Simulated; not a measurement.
MgO:
```yaml
crystal:
  lattice:
    - [2.63341, 0.00000, 0.00000]
    - [0.00000, 2.63341, 0.00000]
    - [0.00000, 0.00000, 2.63341]
  atoms:
    - { symbol: Mg, position: [0.00000, 0.00000, 0.00000] }
    - { symbol: O, position: [0.50000, 0.50000, 0.50000] }
```

Tensor components refer to the Cartesian frame of this cell.

Give the high-frequency dielectric tensor and the Born effective charge tensors of the independent atoms from DFPT, DFT-PBEsol with PAW potentials.


ε∞:
```
3.78  0.00  0.00
0.00  3.78  0.00
0.00  0.00  3.78
```
Z* of atom 1 (Mg), rows: field, columns: displacement, in e:
```
2.14  0.00  0.00
0.00  2.14  0.00
0.00  0.00  2.14
```
Z* of atom 2 (O), rows: field, columns: displacement, in e:
```
-2.14   0.00   0.00
 0.00  -2.14   0.00
 0.00   0.00  -2.14
```


Space group Pm-3m (CsCl type). This is a known high-pressure phase of the composition, computed here at zero pressure and temperature. Symmetry was held in the PBEsol relaxation. At this level the phase is dynamically unstable (imaginary phonons).

Potentials: the later of the program's two PAW sets.
